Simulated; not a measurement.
CaSe:
```cif
data_Ca4Se4
_chemical_formula_sum 'Ca4 Se4'
_space_group_name_H-M_alt 'Fm-3m'
_space_group_IT_number 225
_space_group_name_Hall '-F 4 2 3'
_cell_length_a 5.93487
_cell_length_b 5.93487
_cell_length_c 5.93487
_cell_angle_alpha 90.000
_cell_angle_beta 90.000
_cell_angle_gamma 90.000
loop_
_atom_site_label
_atom_site_type_symbol
_atom_site_symmetry_multiplicity
_atom_site_Wyckoff_symbol
_atom_site_fract_x
_atom_site_fract_y
_atom_site_fract_z
_atom_site_occupancy
Ca1 Ca 4 a 0.00000 0.00000 0.00000 1
Se1 Se 4 b 0.50000 0.50000 0.50000 1
```
(The calculation used a cell of 2 atoms; values per cell refer to that cell.)

Relaxed with r²SCAN.

Task: Decompose the optical modes at the zone centre into irreducible representations, and say which are infrared and Raman allowed.

Result: Point group m-3m: Γ_opt = T1u. Infrared: T1u. Raman: none.

Task: Assign frequencies (DFPT, r²SCAN in a plane-wave PAW code; without the LO–TO term).

Result: T1u 180 cm⁻¹.

The cell was relaxed with r²SCAN under the symmetry of its start; phonons on a q-mesh show no instability.

Potentials: the later of the program's two PAW sets.
